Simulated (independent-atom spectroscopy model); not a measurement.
**X-ray reflectivity of MgF₂ / CuO / La₂O₃ / Si**

Model calculation of the specular X-ray reflectivity by Parratt recursion with Névot-Croce roughness and Henke factors; no beam divergence or background; θ is the grazing angle of incidence, not 2θ. Photon energy 10000 eV; layers from the top.

```
layer  density (g/cm³)  thickness (nm)  roughness of its top (nm)
 MgF₂             2.92            2.48                       0.83
  CuO              6.3            31.1                       0.83
La₂O₃              6.4            4.74                       0.74
   Si             2.33       substrate                       0.78
```

```csv
θ (°),log₁₀ R
0.07,-0.01
0.09,-0.02
0.11,-0.02
0.13,-0.03
0.15,-0.03
0.17,-0.04
0.19,-0.05
0.21,-0.07
0.23,-0.09
0.25,-0.14
0.27,-0.25
0.29,-0.64
0.31,-0.81
0.33,-1.26
0.35,-1.43
0.37,-1.39
0.39,-1.89
0.41,-2.14
0.43,-1.87
0.45,-2.10
0.47,-2.87
0.49,-2.62
0.51,-2.39
0.53,-2.68
0.55,-3.78
0.57,-3.25
0.59,-2.90
0.61,-3.10
0.63,-4.01
0.65,-4.09
0.67,-3.47
0.69,-3.49
0.71,-3.87
0.73,-4.25
0.75,-4.08
0.77,-4.01
0.79,-4.03
0.81,-4.06
0.83,-4.22
0.85,-4.62
0.87,-4.58
0.89,-4.21
0.91,-4.17
0.93,-4.53
0.95,-5.82
0.97,-4.69
0.99,-4.32
1.01,-4.41
1.03,-5.05
1.05,-5.77
```

The reflectivity stays below one half from 0.29° on. Away from its ends the grid shows 8 minima deeper than 0.02 in log₁₀ R, and log₁₀ R is -5.8 at 1.05°.
